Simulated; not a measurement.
Unnamed-code input:

Unnamed-code input:
```yaml
crystal:
  lattice:
    - [2.7365682563, 0.0, 0.0]
    - [-1.3682841281, 2.3699376291, 0.0]
    - [0.0, 0.0, 4.4220177363]
  atoms:
    - { symbol: Re, position: [0.3333333333, 0.6666666667, 0.25] }
    - { symbol: Re, position: [0.6666666667, 0.3333333333, 0.75] }
kpoints:
  mp_grid: { grid: [17, 17, 9] }
basis: { xc_grid: 2 }
hamiltonian:
  xc: lda
  pseudopotentials: { paw: { folder: ./paw }, kind: paw }
scf:
  occupations: { method: gaussian, width: 0.1 }
relax:
  f_tol: 0.002
  max_steps: 60
  cell: { stress_tol: 0.015 }
output: { eigenvalues: true }
```

Output (shortened):

```
Relaxation: its limit of steps is 60 (relax.max_steps)
Pseudopotentials: kind: paw
Pseudopotential: Re, paw, valence charge 15
Functional definition: SPW92
Crystal: 2 atoms, lattice volume = 28.679 Å³
Basis set: ecut = 420 eV, 573 PW (Γ), exchange–correlation on 40×40×60 points (8 copies of the dense FFT grid, shifted against one another)
Bands: 19, of which v1, the nominal top of the filled ones, is band 15 counted from 1 (14 counted from 0)
Symmetry: 24 space group operations
Space group: P63/mmc (ITA 194), of the structure as read, at distance tolerance 3.1e-5 Å
k-points: 165 of 2601
PAW frozen core: Re, regenerated for the run's functional, and the local potential with it
Initial density: superposition of atomic densities (chi_scale 0.1, normalization cell)
Initial wavefunctions: pseudopotential atomic-orbital guess
Eigensolver: davidson
Functional: x = slater, c = lda
all-band conjugate gradients solve this SCF's bands
SCF 1 converged in 6 iterations: F = -21217.165848 eV  dr2 = 1.00e-8
relax step   1: F+E_penalty+E_count = -21217.16584767 eV  Δ(F+E_penalty+E_count) = +0.000e0 eV  max|allowed force component| = 1.018e-16 eV/Å  Δτ_max = 0.0000 Å  P = -0.134 GPa  Ω = 28.679 Å³  (6 SCF iters, dr2 threshold 1.00e-7 eV, accepted)
density extrapolation: transplant  |δρ|_rms = 4.051e-2 e/Å³  SAD shift = 5.231e-3 e/Å³
Crystal: 2 atoms, lattice volume = 28.652 Å³
Initial density: handed on by an earlier stage of this run
Initial wavefunctions: those handed on with the density
SCF 2 converged in 6 iterations: F = -21217.165773 eV  dr2 = 7.31e-13
relax step   2: F+E_penalty+E_count = -21217.16577331 eV  Δ(F+E_penalty+E_count) = +7.436e-5 eV  max|allowed force component| = 7.864e-17 eV/Å  Δτ_max = 0.0000 Å  P = +0.247 GPa  Ω = 28.652 Å³  energy of the carried Pulay correction = +1.164e-5 eV  (6 SCF …
density extrapolation: transplant  |δρ|_rms = 4.045e-2 e/Å³  SAD shift = 2.915e-3 e/Å³
Crystal: 2 atoms, lattice volume = 28.670 Å³
SCF 3 converged in 6 iterations: F = -21217.166003 eV  dr2 = 4.04e-13
relax step   3: F+E_penalty+E_count = -21217.16600277 eV  Δ(F+E_penalty+E_count) = -1.551e-4 eV  max|allowed force component| = 9.252e-17 eV/Å  Δτ_max = 0.0000 Å  P = -0.016 GPa  Ω = 28.670 Å³  energy of the carried Pulay correction = +3.626e-6 eV  (6 SCF iters, accepted)
density extrapolation: transplant  |δρ|_rms = 4.049e-2 e/Å³  SAD shift = 7.262e-5 e/Å³
Crystal: 2 atoms, lattice volume = 28.669 Å³
SCF 4 converged in 6 iterations: F = -21217.166004 eV  dr2 = 7.59e-17
relax step   4: F+E_penalty+E_count = -21217.16600353 eV  Δ(F+E_penalty+E_count) = -7.596e-7 eV  max|allowed force component| = 2.313e-17 eV/Å  Δτ_max = 0.0000 Å  P = +0.006 GPa  Ω = 28.669 Å³  energy of the carried Pulay correction = +4.322e-6 eV  (6 SCF iters, accepted)
Crystal: 2 atoms, lattice volume = 28.669 Å³
Initial wavefunctions: pseudopotential atomic-orbital guess (no wavefunctions were taken with the density)
SCF 5 converged in 8 iterations: F = -21217.166001 eV  dr2 = 1.50e-18
relax step   5: F+E_penalty+E_count = -21217.16600052 eV  Δ(F+E_penalty+E_count) = +3.010e-6 eV  max|allowed force component| = 3.469e-17 eV/Å  Δτ_max = 0.0000 Å  P = +0.005 GPa  Ω = 28.669 Å³  stress off target by 6.21e-3 GPa  SCF on the basis re-selected at …
SCF converged after 8 iterations
Stability not checked: this state was not tested for a lower state beside it, because too few of the mixer's solves of this state at the end of the SCF gave a …
Free energy (F): -21217.166001 eV
Harris-Foulkes:  -21217.166001 eV  (|F-HF|=3.64e-12)
Internal energy: -21217.159016 eV  (E = F + TS)
E sigma→0 (E₀):  -21217.162508 eV
Entropy (-TS):   -0.006984 eV (-3.492 meV/atom)
Fermi energy:    24.411179 eV
--- Per-component energies (eV) ---
  E_band       = -131.061833
  E_kinetic    = 1050.614130
  E_local      = -1514.177621  (includes V_loc(G=0)·N_el)
  E_nonlocal   = 172.003171
  E_hartree    = 528.755833
  E_xc         = -709.737217
  E_vxc        = -582.935685  (∫ρ·V_xc dr)
  E_paw        = -16893.274040  (= ΣΔE_a)
  E_vpaw       = -314.077593  (= ΣTr[D̂ρ^β])
  E_aug_tail   = 0.000099  (compensation charges beyond the density's cutoff)
  E_ewald      = -3851.981712
  E_core_change = 0.638340  (= ΣΔE_core)
  E_smearing   = -0.006984  (= −TS)
  E_closure    = 0.000000  (closes the sum)
  Σ components = -21217.166001   (vs F -21217.166001, Δ=0.00e0)
--- Forces (eV/Å), atoms counted from 1 ---
  atom   1  Re     0.00000000     0.00000000     0.00000000
  atom   2  Re     0.00000000     0.00000000     0.00000000
  max |Σ_I F_I| component: 4.63e-18 eV/Å
--- Stress (GPa, compression-positive) ---
        0.006215       0.000000       0.000000
        0.000000       0.006215       0.000000
        0.000000       0.000000       0.004047
  P = ⅓ Tr σ = 0.0055 GPa (0.055 kbar)
  The stress holds the Pulay correction. Without it, at fixed plane waves, as pw.x and ABINIT print it: P = -0.0661 GPa
  The stress includes an estimate of the error left by incomplete SCF convergence (largest component  0.0000 GPa; it does not cover the PAW one-centre terms).
--- Band table (eV; the first three rows and the last of 165) ---
  k-point 0: bands = ["-55.3885", "-55.2488", "-17.9174", "-16.7599", "-16.7599", "-16.5665", "-16.5665", "-16.5386", "14.4072", "17.6068", "22.7429", "22.7429", "22.7709", "23.6191", "23.6191", "24.5653", "24.5653", "25.2110", "27.8819"]
  k-point 1: bands = ["-55.3843", "-55.2531", "-17.8786", "-16.7541", "-16.7541", "-16.5834", "-16.5724", "-16.5724", "14.5618", "17.6209", "22.6655", "22.6655", "22.6793", "23.5208", "23.5208", "24.7680", "24.7851", "24.7851", "27.9031"]
  k-point 2: bands = ["-55.3723", "-55.2653", "-17.7661", "-16.7375", "-16.7375", "-16.7111", "-16.5893", "-16.5893", "15.0065", "17.6283", "22.4379", "22.5354", "22.5354", "23.2733", "23.2733", "23.7646", "25.3267", "25.3267", "27.8982"]
  k-point 164: bands = ["-55.2263", "-55.2246", "-17.6503", "-17.6397", "-17.3695", "-17.2991", "-16.8017", "-16.7888", "19.5390", "19.6834", "20.5315", "20.7749", "22.2096", "22.2645", "24.3303", "24.7291", "27.8500", "27.9842", "33.5384"]
  band table: 19 of 19 bands, residual norms ≤ 1.0e-3 eV
--- Relaxed structure (4 steps of the walk, 3 accepted, 1 SCFs on fresh bases) ---
  F+E_penalty+E_count = -21217.16600052 eV   max|allowed force component| = 3.469e-17 eV/Å   (the final SCF, on the basis selected at the relaxed cell)
to start a new deck from the relaxed geometry:
  cell:  # Å, volume = 28.6689 Å³
    - [2.738269987866911, -2.8885540204611865e-11, 0.0]
    - [-1.3691349939084398, 2.371411371927694, 0.0]
    - [0.0, 0.0, 4.414968081427877]
  atoms:
    - { symbol: Re, position: [0.33333333333333337, 0.6666666666666667, 0.25000000000000006] }
    - { symbol: Re, position: [0.6666666666666667, 0.33333333333333337, 0.7500000000000002] }
```

Cost: very roughly 30 core-seconds on shared cores.

Space group P6_3/mmc (hcp (Mg type)). Symmetry was held in the LDA relaxation. The run is not spin-polarised. Scalar-relativistic: spin–orbit coupling is off unless named, which matters more the heavier the elements.

Potentials: the earlier of the program's two PAW sets. The files were generated under PBE; for other functionals the program regenerates the frozen cores, and for LDA and PBEsol the local potential too.

The unnamed code is a plane-wave DFT program.
